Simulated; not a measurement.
How settings move the results for ZrHg

```
CELL_PARAMETERS angstrom
3.14801 0.00000 0.00000
0.00000 3.14801 0.00000
0.00000 0.00000 4.28170
ATOMIC_POSITIONS crystal
Zr 0.50000 0.50000 0.50000
Hg 0.00000 0.00000 0.00000
```

Atom numbers follow the list: Zr1, Hg2.

The cell is the one relaxed in the Materials Project (mp-2510), not relaxed further here; entries there can be hypothetical.

Spin–orbit coupling is left out, though it moves levels of the heavy atoms by tenths of an eV or more.

Method: DFT, PBEsol, all-electron LAPW, scalar-relativistic.

Settings: a Γ-centred 12×12×9 k mesh, Fermi–Dirac smearing of 0.03 eV, basis error target 0.5 meV/atom, no spin polarisation. One setting is then changed at a time.

```tsv
basis error target (meV/atom)	free energy less the base's (meV/atom)	P (GPa)	cutoff chosen (eV)
0.5 (base)	0.0	-3.82	218
3	0.3	-3.82	179
10	?	-3.81	155
30	?	-3.79	133
0.1	0.0	-3.82	255
```

Problem. Give the missing entry: row "30", column "free energy less the base's (meV/atom)".

Solution. 3.8.

Problem. What belongs in the row "10", column "free energy less the base's (meV/atom)"?

Solution. 1.2.

Cost: 5 timed runs behind this (inputs of 2 atoms) took 12 to 55 s of wall time each (median 18 s), on one thread (processor not recorded). The program was a development build.
